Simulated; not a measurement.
Relaxed-ion elastic tensor of GeO2 (rutile, P4_2/mnm) in GPa (Voigt order), plane-wave PAW PBEsol; density 6.14 g/cm³, 9.43 Å³ per atom.

```tsv
	1	2	3	4	5	6
1	291	172	167	0.0	0.0	0.0
2	172	291	167	0.0	0.0	0.0
3	167	167	536	0.0	0.0	0.0
4	0.0	0.0	0.0	141	0.0	0.0
5	0.0	0.0	0.0	0.0	141	0.0
6	0.0	0.0	0.0	0.0	0.0	244
```

**Question.** Is the crystal mechanically stable?

**Answer.** Yes: the smallest eigenvalue of C is 119 GPa.

**Question.** Work out the Voigt, Reuss and Hill averages.

**Answer.** K_V = 237, K_R = 222, K_H = 229; G_V = 146, G_R = 118, G_H = 132 GPa.

**Question.** Give Young's modulus, Poisson's ratio, Pugh's ratio and the universal anisotropy index.

**Answer.** E = 9KG/(3K + G) = 332 GPa; ν = 0.26; K/G = 1.74 (near the Pugh limit of 1.75, no verdict); A_U = 5G_V/G_R + K_V/K_R − 6 = 1.27.

**Question.** Estimate the sound speeds and the Debye temperature.

**Answer.** v_l = √((K + 4G/3)/ρ) = 8120 m/s, v_t = √(G/ρ) = 4630 m/s, mean 5150 m/s; Θ = (h/k)(3n/4πV)^(1/3) v_m = 726 K.

**Question.** Solve the Christoffel equation for the three sound speeds along x, y, z.

**Answer.** Eigenvalues of C_ijkl n_j n_l equal ρv². In km/s, slowest first: x 4.80, 6.30, 6.88; y 4.80, 6.30, 6.88; z 4.80, 4.80, 9.34.

**Question.** How much does each axis shrink under pressure?

**Answer.** Linear compressibilities β_i = Σ_j S_ij (j = 1 to 3): x 1.9, y 1.9, z 0.67 per TPa.

The PBEsol relaxation kept the symmetry of its start; phonons on a q-mesh show no instability.

Potentials: the earlier of the program's two PAW sets. The files were generated under PBE; for other functionals the program regenerates the frozen cores, and for LDA and PBEsol the local potential too.
